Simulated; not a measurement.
**ThF3 in the BiF3-type structure**

Method: LDA, scalar-relativistic; no spin polarisation; PAW, 420 eV, 10×10×10 k-mesh, Gaussian smearing of 0.05 eV. The datasets are the program's generated set soft_2.

```xyz
4
Lattice="0.0000 2.8653 2.8653 2.8653 0.0000 2.8653 2.8653 2.8653 0.0000" Properties=species:S:1:pos:R:3 pbc="T T T"
Th    0.0000    0.0000    0.0000
F     2.8653    2.8653    2.8653
F     1.4326    1.4326    1.4326
F     4.2979    4.2979    4.2979
```

The start was a prototype's sites filled with these elements, not a measured cell.

The cell above was scaled in volume, its shape and atoms being fixed by the lattice's symmetry. Energies are counted from the cell above.

Cell and atoms are those of this level's equilibrium.

```csv
V (Å³/atom),ΔE (meV/atom),P from the stress (GPa)
11.291,10.36,7.45
11.527,2.41,3.51
11.762,0.00,0.00
11.997,2.34,-3.13
12.232,9.08,-5.92
```

Do the energies and the pressures agree? Compare −ΔE/ΔV between neighbouring points (1 meV/Å³ = 0.1602 GPa) with the mean of their pressures.

```
interval (Å³/atom)  −ΔE/ΔV (GPa)  mean P (GPa)
    11.29 to 11.53           5.4           5.5
    11.53 to 11.76           1.6           1.8
    11.76 to 12.00          -1.6          -1.6
    12.00 to 12.23          -4.6          -4.5
```
They differ by 0.11 GPa at most.

What do the two routes give for V0, B0 and B0′?

A third-order Birch–Murnaghan fit of the energies: V0 = 11.76 Å³/atom, B0 = 165 GPa, B0′ = 4.9. A polynomial of P in ln V, with B = −dP/d ln V at P = 0: V0 = 11.76 Å³/atom, B0 = 166 GPa, B0′ = 4.8.

B0·V0 = 165.4 GPa × 11.76 Å³ = 12.14 eV/atom sets the scale: near the minimum ΔE ≈ ½ B0 V0 x², with x = V/V0 − 1, and a pressure of 1.7 GPa squeezes the volume by about 1 %. At the ends of the curve: x = −4.0 % predicts 9.6 meV/atom and the run gives 10.4; x = +4.0 % predicts 9.8 meV/atom and the run gives 9.1. The lopsidedness is anharmonic: atoms resist being pushed together more than being pulled apart.

Spin–orbit coupling, which matters for such heavy elements, is left out. The cell is a metal with an odd number of electrons, and spin polarisation wasn't tried.

Run times: 5 of the runs behind this (LDA single point; inputs of 4 atoms) took 1.7 to 6.5 s of wall time each (median 2.1 s), on 4 threads (processor not recorded). Launch command: `dft run input.yaml --threads 4 --pin off --max-ram 4096MiB --backend cpu --events-out ev --progress --plain --runs-dir out`. The program was a development build.
